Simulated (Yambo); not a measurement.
Given:

```
CELL_PARAMETERS angstrom
      0.00000     2.24307     2.24307
      2.24307     0.00000     2.24307
      2.24307     2.24307     0.00000
ATOMIC_POSITIONS crystal
  O  0.25000 0.25000 0.25000
  Zn 0.00000 0.00000 0.00000
```

Workflow: LDA (Quantum ESPRESSO, PseudoDojo norm-conserving, 84 Ry, no spin-orbit coupling), then G0W0 in Yambo (6×6×6 Γ-centred k mesh, bands 5 to 61 and a 10 Ry block in the screening, 61 bands in G with the Bruneval-Gonze terminator, plasmon pole fitted at 27.2 eV).

Task: Give the LDA and G0W0 gaps between the band edges found on this mesh, and say where the edges lie.

Result: Edges: Γ → Γ. LDA: 0.77 eV; G0W0: 2.40 eV. Nearest settings tried, and what they do to the gap: 40 bands in W, 40 bands in G: +69 meV. Not varied: block, mesh. So the settings aren't converged at that level. Oxides, nitrides and fluorides with a shallow 3d shell are known to need far more bands and larger blocks. 

Geometry relaxed with LDA.

This is not the ordinary phase of the substance.
